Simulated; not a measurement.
LiF:
```
LiF
1.0
    3.29582     0.00000     0.00000
   -1.64791     2.85427     0.00000
    0.00000     0.00000     4.01413
Li F
2 2
Direct
  0.33333   0.66667   0.75000
  0.66667   0.33333   0.25000
  0.66667   0.33333   0.75000
  0.33333   0.66667   0.25000
```

Relaxed with PBEsol. PBEsol in a plane-wave PAW code gives a gap of 7.59 eV.

Q: What gap does HSE06 give on the same cell (PAW)?

A: 9.91 eV, 2.32 eV more. The hybrid was solved on a coarser mesh and at special points; the gap given is the minimum over both.

```
k  v1 PBEsol  c1 PBEsol    v1 HSE06    c1 HSE06
-  ---------  ---------  ----------  ----------
Γ       0.00       7.59        0.00        9.91
A      -0.86      10.10  (withheld)  (withheld)
K      -0.77      10.87  (withheld)  (withheld)
H      -0.11      12.01  (withheld)  (withheld)
M      -0.46      10.25  (withheld)  (withheld)
L      -0.39      10.77       -0.40       13.19
```

Q: Top valence (v1) and lowest conduction level (c1) in eV from each method's valence maximum (which need not be a listed point): supply the withheld HSE06 values.

A: 
- H, v1 HSE06: -0.12
- H, c1 HSE06: 14.44
- K, v1 HSE06: -0.79
- K, c1 HSE06: 13.26
- M, v1 HSE06: -0.49
- M, c1 HSE06: 12.62
- A, v1 HSE06: -0.90
- A, c1 HSE06: 12.50

Cost on shared cores: the PBEsol run (SCF on a 10×10×7 mesh, then bands and DOS) about 8 core-seconds (a rough figure), the HSE06 run (SCF on 7×7×5, then a few points) around 70 core-seconds (rough); the tasks are unlike.

Space group P6_3/mmc. The start of the workflow was typed in or built on a structure type; neither database checked (COD, Materials Project) lists it. It is not the phase usual at ambient conditions (space group No. 225). Symmetry was held in the PBEsol relaxation; its stability against distortions is not shown here.

Potentials: the earlier of the program's two PAW sets. The files were generated under PBE; for other functionals the program regenerates the frozen cores, and for LDA and PBEsol the local potential too.
